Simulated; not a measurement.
# Property card for ZrO$_{2}$

ZrO$_{2}$:
```yaml
crystal:
  lattice:
    - [7.64587, 0.00000, 0.00000]
    - [0.00000, 3.42486, 0.00000]
    - [0.00000, 0.00000, 5.39379]
  atoms:
    - { symbol: Zr, position: [0.83016, 0.25000, 0.14321] }
    - { symbol: Zr, position: [0.16984, 0.75000, 0.85679] }
    - { symbol: Zr, position: [0.66984, 0.75000, 0.64321] }
    - { symbol: Zr, position: [0.33016, 0.25000, 0.35679] }
    - { symbol: O, position: [0.10997, 0.25000, 0.10888] }
    - { symbol: O, position: [0.89003, 0.75000, 0.89112] }
    - { symbol: O, position: [0.39003, 0.75000, 0.60888] }
    - { symbol: O, position: [0.60997, 0.25000, 0.39112] }
    - { symbol: O, position: [0.35725, 0.75000, 0.13058] }
    - { symbol: O, position: [0.64275, 0.25000, 0.86942] }
    - { symbol: O, position: [0.14275, 0.25000, 0.63058] }
    - { symbol: O, position: [0.85725, 0.75000, 0.36942] }
```

Space group Pnma (No. 62); conventional cell a = 7.646 Å, b = 3.425 Å, c = 5.394 Å, α = β = γ = 90.00°.

Method: PBEsol in a plane-wave PAW code. The cell and atoms are relaxed at this level. Other levels are named where they apply.

### Cell and energy

```yaml
volume_per_atom: 11.77 Å³
density: 5.79 g/cm³
Formation energy from the elements (no fitted shifts): -3.45 eV/atom
```

### Electronic structure

```yaml
band_gap: 4.14 eV (indirect)
valence_band_maximum: on the Y–Γ line, 23 % of the way from Y (k = -0.005, 0.385, 0.000 in fractions of the reciprocal vectors)
conduction_band_minimum: at Γ
smallest_direct_gap_on_the_standard_path: 4.31 eV
electron_effective_mass: 1.1, 1.5, 3.5 mₑ (principal values)
Electron effective mass with spin–orbit coupling: 1.1, 1.5, 3.5 mₑ (principal values)
HSE06 gap on the PBEsol cell: 5.86 eV
Gap with spin–orbit coupling: 4.14 eV
```

### Mechanics

```yaml
Bulk modulus (Birch–Murnaghan fit): 163 GPa
Pressure derivative B′: 4.6
Elastic constants (relaxed ions, GPa): C11 = 260, C22 = 295, C33 = 296, C12 = 122, C13 = 119, C23 = 75.7, C44 = 86.6, C55 = 54.1, C66 = 124
mechanical_stability: stable (all eigenvalues of C positive)
hill_bulk_and_shear_moduli: 165 and 84.7 GPa
Young's modulus: 217 GPa
Poisson's ratio: 0.28
debye_temperature_from_the_elastic_constants: 558 K
```

### Dielectric response

```yaml
Electronic dielectric constant ε∞ (DFPT): 4.84 (xx), 5.27 (yy), 5.16 (zz)
Born charges (a third of the trace): Zr +5.08, O -2.59 to -2.49 e
```

The first step of the workflow began from a Materials Project structure, measured or hypothetical; the Crystallography Open Database copy checked does not list it. It is not the phase usual at ambient conditions (space group No. 14). The cell was relaxed with PBEsol under the symmetry of its start; whether a distortion lowers the energy is not shown. The run is not spin-polarised. The references are the lowest solids computed at this level, not always the standard phases (solids in place of the gases). Spin–orbit coupling is left out wherever it is not named.

Potentials: the later of the program's two PAW sets.
